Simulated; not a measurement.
Input:

SnS:
```yaml
crystal:
  lattice:
    - [10.98687, 0.00000, 0.00000]
    - [0.00000, 3.95322, 0.00000]
    - [0.00000, 0.00000, 4.18703]
  atoms:
    - { symbol: Sn, position: [0.11795, 0.25000, 0.10976] }
    - { symbol: Sn, position: [0.38205, 0.75000, 0.60976] }
    - { symbol: Sn, position: [0.88205, 0.75000, 0.89024] }
    - { symbol: Sn, position: [0.61795, 0.25000, 0.39024] }
    - { symbol: S, position: [0.85389, 0.25000, 0.47370] }
    - { symbol: S, position: [0.64611, 0.75000, 0.97370] }
    - { symbol: S, position: [0.14611, 0.75000, 0.52630] }
    - { symbol: S, position: [0.35389, 0.25000, 0.02630] }
```

This is the LDA-relaxed structure. Cartesian axes are those of the cell as given.

Task: All from LDA in a plane-wave PAW code, unless another level is named. Give the formation energy from the elements (no fitted shifts).

Result: -0.50 eV/atom.

Task: Next, the electron effective mass?

Result: 0.072, 0.17, 3.2 mₑ (principal values).

Task: Give the hole effective mass.

Result: 0.13, 0.13, 1.6 mₑ (principal values).

Task: What about the weight of the conduction-edge state by species (Voronoi cells)?

Result: Sn 61 %, S 39 %.

Task: And the valence-band maximum?

Result: on the Γ–Z line, 86 % of the way from Γ (k = 0.000, 0.000, 0.432).

Space group Pnma. Symmetry was held in the LDA relaxation. A crystal of weakly bound layers computed without a dispersion correction: the cell and the soft elastic constants depend strongly on that. The references are the lowest solids computed at this level, not always the standard phases. Scalar-relativistic: spin–orbit coupling is off unless named, which matters more the heavier the elements.

Potentials: the later of the program's two PAW sets.

Edges and masses are those of Kohn–Sham bands, whose gap is no quasiparticle gap.
